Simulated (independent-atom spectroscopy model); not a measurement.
## Electron-excited X-ray lines of Li₄Ti₅Cr₃O₁₆

Material: Li₄Ti₅Cr₃O₁₆, density 3.88 g/cm³ (from a DFT-relaxed cell). Calculated thin-foil intensities (RBEB ionisation, xraylib yields and rates) for an ideal detector. Only a fixed set of main lines is modelled (Kα, Kβ; from Sc Lℓ, Lη, Lα, Lβ1-4,6,15, Lγ1-3; from Gd Mα and Mβ, which are rough), and Siegbahn partners within 80 eV are merged at their weighted mean. Lines under 0.5 % are left out.

Conditions: 200 keV beam, spectrum up to 10 keV.

| energy (keV) | assignment | relative intensity |
| --- | --- | --- |
| 0.395 | Ti Lℓ | 5.7 |
| 0.401 | Ti Lη | 2.0 |
| 0.452 | Ti Lα1,2 | 13.9 |
| 0.458 | Ti Lβ1 | 5.1 |
| 0.500 | Cr Lℓ | 3.1 |
| 0.510 | Cr Lη | 0.92 |
| 0.525 | O Kα1,2 | 100.0 |
| 0.529 | Ti Lβ3,4 | 1.9 |
| 0.572 | Cr Lα1,2 | 19.4 |
| 0.581 | Cr Lβ1 | 6.1 |
| 0.652 | Cr Lβ3,4 | 1.4 |
| 4.509 | Ti Kα1,2 | 62.9 |
| 4.932 | Ti Kβ1,3 | 8.2 |
| 5.412 | Cr Kα1,2 | 38.0 |
| 5.947 | Cr Kβ1,3 | 4.9 |

No peak is listed for Li: its lines are not excited, lie outside the range or fall under the cut.
